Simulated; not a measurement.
K2PdF6:
```yaml
crystal:
  lattice:
    - [5.72173, 0.00000, 0.00000]
    - [-2.86086, 4.95516, 0.00000]
    - [0.00000, 0.00000, 4.67340]
  atoms:
    - { symbol: K, position: [0.33333, 0.66667, 0.72171] }
    - { symbol: K, position: [0.66667, 0.33333, 0.27829] }
    - { symbol: Pd, position: [0.00000, 0.00000, 0.00000] }
    - { symbol: F, position: [0.83778, 0.16222, 0.77645] }
    - { symbol: F, position: [0.16222, 0.83778, 0.22355] }
    - { symbol: F, position: [0.83778, 0.67557, 0.77645] }
    - { symbol: F, position: [0.16222, 0.32443, 0.22355] }
    - { symbol: F, position: [0.32443, 0.16222, 0.77645] }
    - { symbol: F, position: [0.67557, 0.83778, 0.22355] }
```

Relaxed with PBEsol. Independent-particle spectrum: no excitons, no local fields, no scissors shift; 0.1 eV broadening; ε₁ of the summed bands alone.

Tabulate the dielectric function from DFT-PBEsol with PAW potentials.



```tsv
E (eV)	ε₁ xx	ε₂ xx	ε₁ zz	ε₂ zz
0.0	3.06	0.00	2.84	0.00
0.3	3.06	0.00	2.84	0.00
0.6	3.08	0.00	2.85	0.00
0.9	3.10	0.00	2.88	0.00
1.2	3.15	0.00	2.91	0.00
1.5	3.20	0.00	2.96	0.00
1.8	3.28	0.00	3.03	0.00
2.1	3.42	0.01	3.15	0.00
2.4	3.58	0.14	3.41	0.24
2.7	3.44	0.22	2.97	0.20
3.0	3.73	0.00	3.28	0.00
3.3	4.14	0.00	3.58	0.00
3.6	4.96	0.11	4.04	0.04
3.9	5.52	1.24	4.67	0.22
4.2	5.42	3.18	7.35	1.02
4.5	2.88	3.45	1.28	4.87
4.8	3.08	0.94	1.40	0.29
5.1	9.08	3.26	4.18	0.29
5.4	2.90	7.71	7.27	0.52
5.7	0.88	9.14	4.91	24.36
6.0	-5.36	3.97	-5.23	0.14
6.3	-1.74	0.01	-1.22	0.03
6.6	-0.37	0.02	-0.11	0.04
6.9	0.26	0.03	0.48	0.03
7.2	0.67	0.02	0.85	0.02
7.5	0.97	0.02	1.15	0.03
7.8	1.23	0.03	1.40	0.03
8.1	1.49	0.05	1.70	0.15
8.4	1.70	0.24	1.76	0.32
8.7	1.76	0.36	1.81	0.40
9.0	1.80	0.44	1.84	0.46
9.3	1.84	0.49	1.88	0.50
9.6	1.90	0.54	1.96	0.54
9.9	1.94	0.61	2.02	0.61
10.2	2.04	0.65	2.05	0.69
10.5	2.07	0.79	2.12	0.76
10.8	2.22	0.87	2.42	1.00
11.1	2.07	1.33	2.10	1.53
11.4	1.84	1.29	1.56	1.43
11.7	1.75	1.38	1.52	1.33
12.0	1.56	1.26	1.21	1.20
```

From ε at 4.1 eV (xx: 5.84 + 2.62i), find n, k, the normal reflectivity and the absorption coefficient.

n = 2.47, k = 0.530, R = 20 %, α = 2kE/ħc = 220000 cm⁻¹.

With all bands, ε∞ without local fields is 3.27 (xx = yy), 3.06 (zz). DFPT, with local fields, gives 2.57 (xx = yy), 2.40 (zz).

Space group P-3m1. The first step of the workflow began from a Materials Project structure, measured or hypothetical; the Crystallography Open Database files this formula in space group No. 164, but the cells were not matched. Its standing as an ambient phase is unchecked. The cell was relaxed with PBEsol under the symmetry of its start; of distortions, only those at the zone centre were tested. The run is not spin-polarised. Scalar-relativistic: spin–orbit coupling is off unless named, which matters more the heavier the elements.

Potentials: the later of the program's two PAW sets.
